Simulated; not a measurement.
A: WS2 (2H-MoS2 type, space group P6_3/mmc), a = 3.170 Å, b = 3.170 Å, c = 12.492 Å, α = 90.00°, β = 90.00°, γ = 120.00°
B: hypothetical Ta$_{2}$N (anti-CdI2 type), a = 3.067 Å, b = 3.067 Å, c = 4.884 Å, α = 90.00°, β = 90.00°, γ = 120.00°
C: SnSe (space group Cmcm), a = 4.247 Å, b = 11.790 Å, c = 4.227 Å, α = 90.00°, β = 90.00°, γ = 90.00°
D: hypothetical PtSe2 (2H-MoS2 type, space group P6_3/mmc), a = 3.591 Å, b = 3.591 Å, c = 11.251 Å, α = 90.00°, β = 90.00°, γ = 120.00°

Scan: energy against volume (even scaling of the relaxed cell, symmetry kept). All come from one method, each on a k mesh of its own. All were relaxed with their symmetry unable to fall. PtSe2 is run without spin polarisation. PtSe2 was placed on the 2H-MoS2 prototype; in this space group it isn't among the measured cells at hand, so it is a hypothetical phase, unless it forms under other conditions; the measured ambient cells at hand have space group No. 164. Spin-orbit coupling is left out. Ta2N is run without spin polarisation. Ta2N was placed on the CdI2 prototype; in this space group it isn't among the measured cells at hand, so it is a hypothetical phase, unless it forms under other conditions. This is one of several known forms of SnSe; the measured ambient cells at hand have space group No. 62. WS2 is run without spin polarisation.

Task: Put the candidates in order of bulk modulus at fixed cell shape (fitted), highest first, for r2SCAN+rVV10 (plane waves to 500 eV, PAW, scalar-relativistic).

Result: B (297 GPa), A (80.7 GPa), D (48.4 GPa), C (38.6 GPa)

(A scan under strain: stresses follow from slopes of the energy per volume, elastic moduli from its curvatures.)
